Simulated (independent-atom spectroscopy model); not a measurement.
Angle-resolved photoemission from 12 nm TiO₂ on Si

Simulated: angle-resolved photoelectron peak ratio of a uniform film on a substrate, with effective attenuation lengths from TPP-2M inelastic mean free paths (nominal band gaps) corrected for elastic scattering by the single-scattering albedo, Dirac-Hartree-Slater cross sections, magic-angle geometry in the dipole approximation. Angles are from the surface normal. Film TiO₂ (4.12 g/cm³) on Si (2.33 g/cm³), photon energy 5414.7 eV, peaks Ti 1s (film) and Si 1s (substrate).

Attenuation lengths: 0.933 nm for the film peak in the film, 5.51 nm for the substrate peak in the film and 6.42 nm in the substrate.

The ratio is R = R∞·[1 − exp(−d/(L_f cos θ))]/exp(−d/(L_s cos θ)), with L_f and L_s the first two lengths and R∞ = 0.4270 the ratio of the bulk signals, which holds the third.

| emission angle (°) | film/substrate ratio |
| --- | --- |
| 0 | 3.77 |
| 10 | 3.90 |
| 20 | 4.34 |
| 30 | 5.29 |
| 40 | 7.34 |
| 45 | 9.30 |
| 50 | 12.7 |
| 55 | 19.1 |
